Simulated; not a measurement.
N:
```cif
data_N4
_chemical_formula_sum 'N4'
_space_group_name_H-M_alt 'P 1'
_space_group_IT_number 1
_cell_length_a 3.68564
_cell_length_b 3.68564
_cell_length_c 7.77575
_cell_angle_alpha 90.000
_cell_angle_beta 90.000
_cell_angle_gamma 120.000
loop_
_space_group_symop_operation_xyz
  'x, y, z'
loop_
_atom_site_label
_atom_site_type_symbol
_atom_site_fract_x
_atom_site_fract_y
_atom_site_fract_z
_atom_site_occupancy
N1 N 0.33333 0.66667 0.32031 1
N2 N 0.66667 0.33333 0.67969 1
N3 N 0.66667 0.33333 0.82031 1
N4 N 0.33333 0.66667 0.17969 1
```

Relaxed with the unnamed program at the r²SCAN+D4 level (PAW). Indices refer to the conventional cell of P6_3/mmc, a = 3.6856 Å, b = 3.6856 Å, c = 7.7758 Å, α = 90.00°, β = 90.00°, γ = 120.00°.

### Question
Simulate the powder diffraction pattern (Ag Kα, λ = 0.560885 Å; lines above 1 %) up to 2θ = 30°.

### Answer
Simulated powder pattern, Ag Kα, λ = 0.560885 Å (kinematic, ideal powder, no thermal factors, no anomalous dispersion; the 30 strongest lines at most, above 1 %, up to 2θ = 30°):

```json
[
 {"2θ (°)": "8.27", "d (Å)": "3.888", "I/Imax (%)": "25", "hkl": "(0002)"},
 {"2θ (°)": "10.08", "d (Å)": "3.192", "I/Imax (%)": "26", "hkl": "(1 0 -1 0)"},
 {"2θ (°)": "10.90", "d (Å)": "2.953", "I/Imax (%)": "100", "hkl": "(1 0 -1 1)"},
 {"2θ (°)": "13.05", "d (Å)": "2.467", "I/Imax (%)": "9.1", "hkl": "(1 0 -1 2)"},
 {"2θ (°)": "16.02", "d (Å)": "2.012", "I/Imax (%)": "1.9", "hkl": "(1 0 -1 3)"},
 {"2θ (°)": "17.51", "d (Å)": "1.843", "I/Imax (%)": "15", "hkl": "(1 1 -2 0)"},
 {"2θ (°)": "19.39", "d (Å)": "1.665", "I/Imax (%)": "8.2", "hkl": "(1 1 -2 2)"},
 {"2θ (°)": "20.24", "d (Å)": "1.596", "I/Imax (%)": "2.1", "hkl": "(2 0 -2 0)"},
 {"2θ (°)": "20.67", "d (Å)": "1.563", "I/Imax (%)": "9.6", "hkl": "(2 0 -2 1)"},
 {"2θ (°)": "21.90", "d (Å)": "1.476", "I/Imax (%)": "1.2", "hkl": "(2 0 -2 2)"},
 {"2θ (°)": "23.14", "d (Å)": "1.398", "I/Imax (%)": "2.6", "hkl": "(1 0 -1 5)"},
 {"2θ (°)": "26.88", "d (Å)": "1.206", "I/Imax (%)": "1.3", "hkl": "(2 1 -3 0)"},
 {"2θ (°)": "27.01", "d (Å)": "1.201", "I/Imax (%)": "1.0", "hkl": "(1 0 -1 6)"},
 {"2θ (°)": "27.21", "d (Å)": "1.192", "I/Imax (%)": "6.2", "hkl": "(2 1 -3 1)"},
 {"2θ (°)": "29.17", "d (Å)": "1.114", "I/Imax (%)": "1.0", "hkl": "(2 0 -2 5)"}
]
```

The first step of the workflow began from a Materials Project structure, measured or hypothetical; the Crystallography Open Database copy checked does not list it. It is not the usual solid phase (space group No. 205). The cell was relaxed with r²SCAN+D4 under the symmetry of its start; its stability against distortions is not shown here. The substance is a gas or liquid at ambient conditions.

Potentials: the later of the program's two PAW sets.
